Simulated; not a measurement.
BaTe:
Space group Fm-3m (No. 225); a = 7.063 Å, b = 7.063 Å, c = 7.063 Å, α = 90.00°, β = 90.00°, γ = 90.00°

```json
[
 {"atom": "Ba", "site": "4a", "symmetry": "m-3m", "x": "0.0000", "y": "0.0000", "z": "0.0000"},
 {"atom": "Te", "site": "4b", "symmetry": "m-3m", "x": "0.5000", "y": "0.5000", "z": "0.5000"}
]
```
(The calculation used a cell of 2 atoms; values per cell refer to that cell.)

Relaxed with r²SCAN.

Problem. Decompose the optical modes at the zone centre into irreducible representations, and say which are infrared and Raman allowed.

Solution. Point group m-3m: Γ_opt = T1u. Infrared: T1u. Raman: none.

Problem. Assign frequencies (DFPT, DFT-r²SCAN with PAW potentials; without the LO–TO term).

Solution. T1u 93 cm⁻¹.

Symmetry was held in the r²SCAN relaxation; of distortions, only those at the zone centre were tested. Spin–orbit coupling is left out wherever it is not named.

Potentials: the later of the program's two PAW sets.
